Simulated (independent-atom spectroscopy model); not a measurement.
X-ray reflectivity of WS₂ / CuO / Nb / CdTe / SiC

Model calculation of the specular X-ray reflectivity by Parratt recursion with Névot-Croce roughness and Henke factors; no beam divergence or background; θ is the grazing angle of incidence, not 2θ. Photon energy 8047.8 eV; layers from the top.

| layer | density (g/cm³) | thickness (nm) | roughness of its top (nm) |
| --- | --- | --- | --- |
| WS₂ | 6.42 | 8.09 | 0.34 |
| CuO | 6.26 | 13.8 | 0.59 |
| Nb | 8.01 | 33.5 | 0.45 |
| CdTe | 5 | 8.17 | 0.92 |
| SiC | 3.21 | substrate | 0.47 |

(θ (°), log₁₀ R): (0.070, -0.01), (0.090, -0.02), (0.110, -0.02), (0.130, -0.02), (0.150, -0.03), (0.170, -0.03), (0.190, -0.04), (0.210, -0.05), (0.230, -0.05), (0.250, -0.06), (0.270, -0.07), (0.290, -0.09), (0.310, -0.11), (0.330, -0.16), (0.350, -0.33), (0.370, -1.48), (0.390, -0.54), (0.410, -0.88), (0.430, -1.27), (0.450, -2.03), (0.470, -1.74), (0.490, -1.74), (0.510, -1.32), (0.530, -1.51), (0.550, -1.88), (0.570, -1.68), (0.590, -2.06), (0.610, -2.85), (0.630, -2.04), (0.650, -2.24), (0.670, -2.45), (0.690, -1.99), (0.710, -2.07), (0.730, -2.66), (0.750, -2.66), (0.770, -2.60), (0.790, -3.26), (0.810, -3.05), (0.830, -2.64), (0.850, -2.68), (0.870, -2.80), (0.890, -2.77), (0.910, -2.77), (0.930, -2.95), (0.950, -3.38), (0.970, -3.41), (0.990, -3.11), (1.010, -3.20), (1.030, -3.28), (1.050, -2.96), (1.070, -2.89), (1.090, -3.19), (1.110, -3.49), (1.130, -3.27), (1.150, -3.43), (1.170, -4.15), (1.190, -3.58), (1.210, -3.35), (1.230, -3.55), (1.250, -3.60)

The reflectivity stays below one half from 0.35° on. Away from its ends the grid shows 12 minima deeper than 0.02 in log₁₀ R, and log₁₀ R is -3.6 at 1.25°. Above the critical angle this step would barely resolve the fastest fringes.
